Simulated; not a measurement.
Ir:
```xyz
1
Lattice="0.0000 1.9150 1.9150 1.9150 0.0000 1.9150 1.9150 1.9150 0.0000" Properties=species:S:1:pos:R:3 pbc="T T T"
Ir     0.0000     0.0000     0.0000
```

Relaxed with PBEsol. Special points in fractions of this cell's reciprocal vectors: Γ (0.000, 0.000, 0.000); X (0.500, 0.000, 0.500); U (0.625, 0.250, 0.625); K (0.375, 0.375, 0.750); L (0.500, 0.500, 0.500); W (0.500, 0.250, 0.750).

**Question.** List the band energies nearest the Fermi level at these points for PBEsol (plane waves, PAW).

**Answer.** In eV from the Fermi level; about four levels below and three above (degenerate sets whole), none deeper than 8.9 eV; … stands for higher levels left out; points with the same levels are listed once.

```
k                          below           above
-  -----------------------------  --------------
Γ  -3.99 -3.99 -3.99 -1.24 -1.24               …
X                    -8.07 -7.49  0.87 1.48 1.48
U        -7.09 -6.12 -2.98 -0.93          0.58 …
L        -8.26 -4.09 -4.09 -0.88               …
W        -6.40 -4.99 -4.99 -1.88          1.48 …
```

Space group Fm-3m (fcc (Cu type)). Symmetry was held in the PBEsol relaxation. No spin polarisation was allowed. Scalar-relativistic: spin–orbit coupling is off unless named, which matters more the heavier the elements.

Potentials: the earlier of the program's two PAW sets. The files were generated under PBE; for other functionals the program regenerates the frozen cores, and for LDA and PBEsol the local potential too.
